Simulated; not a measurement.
Relaxed hypothetical NbAs (CsCl type):

```
CELL_PARAMETERS angstrom
      3.21784     0.00000     0.00000
      0.00000     3.21784     0.00000
      0.00000     0.00000     3.21784
ATOMIC_POSITIONS crystal
  Nb 0.00000 0.00000 0.00000
  As 0.50000 0.50000 0.50000
```

A phonon eigenvector at Γ is frozen into this cell: atom i moves by Q times the vector below, so Q is the largest atomic displacement, in Å. The cell is held. It is one choice among 3 degenerate patterns.

```csv
atom,x,y,z
Nb1,0.000,0.000,-0.806
As2,0.000,0.000,1.000
```

Level of theory: PBE (plane waves to 420 eV, PAW, scalar-relativistic). k mesh 14×14×14 (Γ-centred), Fermi-Dirac smearing 0.05 eV. E stands for the smeared free energy. With partly filled bands, energies and forces of such displacements shift with the k mesh and the smearing. NbAs is run without spin polarisation. NbAs was placed on the CsCl prototype; in this space group it isn't among the measured cells at hand, so it is a hypothetical phase, unless it forms under other conditions. NbAs was relaxed with its symmetry unable to fall. The zero of ΔE is the undisplaced structure. The last digit holds for this mesh only.

```csv
Q (Å),ΔE (meV/cell)
-0.1000,66.5
-0.0833,45.9
-0.0667,29.3
-0.0500,withheld
-0.0333,7.4
-0.0167,1.8
0.0000,0.0
0.0167,1.8
0.0333,7.4
0.0500,withheld
0.0667,29.3
0.0833,45.9
0.1000,66.5
```

Q: Fit an even polynomial form (powers 2, 4) to the given rows and predict ΔE at Q = 0.0500.

A: Least squares on the 11 given rows: ΔE = (6548)·Q² + (10060)·Q⁴, in meV/cell with Q in Å; root-mean-square residual 0.06 meV/cell. At 0.0500 the fit gives 16.4 meV/cell; the calculation gives 16.5 meV/cell, so the interpolation is off by -0.1 (-0.6 %). The quadratic term alone would give 16.4 meV/cell.

(A displaced cell: forces are minus the slopes of the energy, force constants its curvatures, and phonons follow from these.)
